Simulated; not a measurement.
GaS in space group P6_3/mmc (No. 194; Ga on 4f, S on 4f), r²SCAN+D4 in a plane-wave PAW code. The conduction-band minimum lies at M, with 3 equivalent valleys. Second derivatives d²E/dk² of the lowest band at one valley (eV·Å²), along Cartesian directions:

| direction | d²E/dk² |
|---|---|
| [100] | 29.59 |
| [010] | 1.839 |
| [001] | 9.825 |
| [110] | 15.73 |
| [101] | 19.71 |
| [011] | 5.837 |

Question: Find the principal effective masses, the density-of-states mass and the conductivity mass.

Answer: Off-diagonal terms follow from H_xy = H[110] − (H_xx + H_yy)/2, and m*/mₑ = 7.620 eV·Å² over each eigenvalue: 0.26, 0.78, 4.1. One valley's DOS mass (m₁m₂m₃)^(1/3) = 0.94, conductivity mass 3/(Σ 1/mᵢ) = 0.55 mₑ.

Question: What effective density of states Nc follows at 300 K for parabolic valleys?

Answer: Nc = 2.509e19 × 3 × (0.94)^(3/2) ≈ 6.9e19 cm⁻³.

Question: With the computed static dielectric constant 8.02 (mean of the diagonal), estimate a hydrogenic donor's binding energy and radius.

Answer: E = 13.606 eV × 0.55/8.02² ≈ 120 meV; a = 0.529 Å × ε/m* ≈ 7.7 Å. Semilocal masses tend to be too small where the gap is.

Symmetry was held in the r²SCAN+D4 relaxation; phonons on a q-mesh show no instability. Spin–orbit coupling is left out wherever it is not named.

Potentials: the later of the program's two PAW sets.
